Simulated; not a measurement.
## AlC: balancing the decomposition

Computed with an electronic-structure code, DFT PBE, scalar-relativistic, plane waves, PAW. Settings: cutoff 420 eV, Γ-centred meshes spaced at most about 0.3 Å⁻¹, and about 0.25 Å⁻¹ or finer for metals (2π included), Gaussian smearing. No spin polarisation.

The zero of energy is the elements' standard structures at the same level; no fitted shifts are applied.

All energies are static (0 K, no zero-point motion). In AlC Fm-3m an odd number of electrons in the primitive cell allows no gap without spin; a larger cell or a magnetic state could open one. The reference form of C is held partly by dispersion forces, which this level lacks.

A trial structure of AlC (reached from: close-packed anion layers stacked A, repeated with a shift to B, changed on relaxing; relaxed: space group Fm-3m (No. 225), a = 4.270 Å) has a formation energy of 0.494 eV/atom. At its composition the lowest mixture among the elements and 1 reference phase computed alike (others may be missing) consists of these:

| phase | source | ΔE_f (eV/atom) |
| --- | --- | --- |
| C (solid) | element | 0.000 |
| Al4C3 (R-3m) | COD | -0.089 |

Q: Write the balanced decomposition and find its energy per atom, per formula unit and per mole of formula units.

A: Balancing Al and C gives 4 AlC → C + Al4C3. The left side holds 8 atoms, and the products take 1/8 (C) and 7/8 (Al4C3) of them. The mixture therefore lies at 1/8 × (0.000) + 7/8 × (-0.089) = -0.078 eV/atom. The reaction energy is -0.078 − (0.494) = -0.572 eV/atom. Times 2 atoms that is -1.144 eV per AlC, and times 96.485 it is -110 kJ per mole of AlC. Decomposition is downhill, so the trial structure is unstable against this mixture.
